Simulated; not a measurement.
As in space group P6_3/mmc (No. 194; As on 4f) under volume change, PBEsol in a plane-wave PAW code, shape and atoms relaxed at each volume.

```tsv
V (Å³/atom)	E − E(relaxed) (meV/atom)	P (GPa)
23.015	34.4	5.00
23.774	15.1	3.27
24.533	3.5	1.57
25.291	0.0	0.00
26.050	3.2	-1.29
26.809	11.7	-2.25
27.568	24.5	-3.12
```

Question: What does a third-order Birch–Murnaghan fit give for V₀, B₀ and B′?

Answer: V₀ = 25.33 Å³/atom, B₀ = 44.2 GPa, B′ = 3.8.

A made-up cell: these elements were put on the sites of a structure type; neither database checked (COD, Materials Project) lists it. It is not the phase usual at ambient conditions (space group No. 166). The cell was relaxed with PBEsol under the symmetry of its start. At this level the phase is mechanically unstable.

Potentials: the earlier of the program's two PAW sets. The files were generated under PBE; for other functionals the program regenerates the frozen cores, and for LDA and PBEsol the local potential too.
